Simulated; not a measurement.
PbS in space group Cmcm (No. 63; Pb on 4c, S on 4c), DFT-PBE+D3(BJ) with PAW potentials. The conduction-band minimum lies on the Σ0–Γ line, 27 % of the way from Σ0, with 2 equivalent valleys. Second derivatives d²E/dk² of the lowest band at one valley (eV·Å²), along Cartesian directions:

```csv
direction,d²E/dk²
[100],53.02
[010],35.06
[001],51.03
[110],43.97
[101],51.85
[011],43.06
```

Task: Find the principal effective masses, the density-of-states mass and the conductivity mass.

Result: Off-diagonal terms follow from H_xy = H[110] − (H_xx + H_yy)/2, and m*/mₑ = 7.620 eV·Å² over each eigenvalue: 0.14, 0.15, 0.22. One valley's DOS mass (m₁m₂m₃)^(1/3) = 0.17, conductivity mass 3/(Σ 1/mᵢ) = 0.16 mₑ.

Task: What effective density of states Nc follows at 300 K for parabolic valleys?

Result: Nc = 2.509e19 × 2 × (0.17)^(3/2) ≈ 3.5e18 cm⁻³.

The first step of the workflow began from a Materials Project structure, measured or hypothetical; the Crystallography Open Database copy checked does not list it. It is not the phase usual at ambient conditions (space group No. 225). The cell was relaxed with PBE+D3(BJ) under the symmetry of its start; of distortions, only those at the zone centre were tested. Scalar-relativistic: spin–orbit coupling is off unless named, which matters more the heavier the elements.

Potentials: the later of the program's two PAW sets.

Edges and masses are those of Kohn–Sham bands, whose gap is no quasiparticle gap.
